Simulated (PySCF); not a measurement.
A molecule has these computed properties:

| Item | Value |
|---|---|
| highest occupied level (PBE/def2-TZVP, PySCF; gas phase, geometry B3LYP-D3(BJ)/def2-SVP) | -4.60 eV |
| mean static polarisability (M06-2X/def2-TZVP, PySCF; gas phase, geometry B3LYP-D3(BJ)/def2-SVP) | 72.9 bohr³ |
| mean static polarisability (PBE/def2-TZVP, PySCF; gas phase, geometry B3LYP-D3(BJ)/def2-SVP) | 75.5 bohr³ |
| orbital gap (M06-2X/def2-TZVP, PySCF; gas phase, geometry B3LYP-D3(BJ)/def2-SVP) | 7.65 eV |
| orbital gap (PBE/def2-TZVP, PySCF; gas phase, geometry B3LYP-D3(BJ)/def2-SVP) | 3.76 eV |
| highest occupied level (M06-2X/def2-TZVP, PySCF; gas phase, geometry B3LYP-D3(BJ)/def2-SVP) | -6.80 eV |
| dipole moment (M06-2X/def2-TZVP, PySCF; gas phase, geometry B3LYP-D3(BJ)/def2-SVP) | 1.07 D |
| dipole moment (PBE/def2-TZVP, PySCF; gas phase, geometry B3LYP-D3(BJ)/def2-SVP) | 1.16 D |

### Question
Identify it.
A) C2H7F2NSi (SMILES CC[Si](N)(F)F)
B) CH4ClFOSi (SMILES CO[SiH](F)Cl)
C) C4H6OSe (SMILES C1=C[Se]CCO1)
D) CH4BrClO2Si (SMILES CO[Si](O)(Cl)Br)

### Answer
C, C4H6OSe (SMILES C1=C[Se]CCO1). The others differ: CH4ClFOSi (SMILES CO[SiH](F)Cl) has orbital gap 7.17 eV (PBE/def2-TZVP, PySCF) and highest occupied level -7.37 eV (PBE/def2-TZVP, PySCF); C2H7F2NSi (SMILES CC[Si](N)(F)F) has orbital gap 6.34 eV (PBE/def2-TZVP, PySCF) and highest occupied level -6.59 eV (PBE/def2-TZVP, PySCF); CH4BrClO2Si (SMILES CO[Si](O)(Cl)Br) has orbital gap 6.18 eV (PBE/def2-TZVP, PySCF) and highest occupied level -7.21 eV (PBE/def2-TZVP, PySCF).
